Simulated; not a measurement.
Problem. Each is relaxed and computed with r²SCAN (plane waves, PAW). Which is the only metal?
A) SiC, Pnma (Si on 4c, C on 4c)
B) Rb2NiO2, I4/mmm (Rb on 4e, Ni on 2a, O on 4e)
C) SiO2, P6_322 (Si on 4f, O on 6g, O on 2c)
D) LaSi2Ni2, I4/mmm (La on 2a, Si on 4e, Ni on 4d)

Solution. D, LaSi2Ni2, I4/mmm (La on 2a, Si on 4e, Ni on 4d). LaSi2Ni2: metal; Rb2NiO2: gap 1.80 eV (indirect); SiC: gap 3.02 eV (indirect); SiO2: gap 6.17 eV (indirect). Spin orders computed, not proven ground states: Rb2NiO2, I4/mmm (Rb on 4e, Ni on 2a, O on 4e) ferromagnetic. Typed or built starts, not in the databases checked: SiC, Pnma (Si on 4c, C on 4c). Not the usual ambient phase: SiC, Pnma (Si on 4c, C on 4c); SiO2, P6_322 (Si on 4f, O on 6g, O on 2c). Standing as an ambient phase not checked: LaSi2Ni2, I4/mmm (La on 2a, Si on 4e, Ni on 4d); Rb2NiO2, I4/mmm (Rb on 4e, Ni on 2a, O on 4e). All cells were relaxed under the symmetry of their starts (and spin orders); stability against distortions was not tested throughout. Rows with no word on spin ran without spin polarisation. No Hubbard U is applied. Spin–orbit coupling is left out wherever it is not named.

Potentials: the later of the program's two PAW sets.
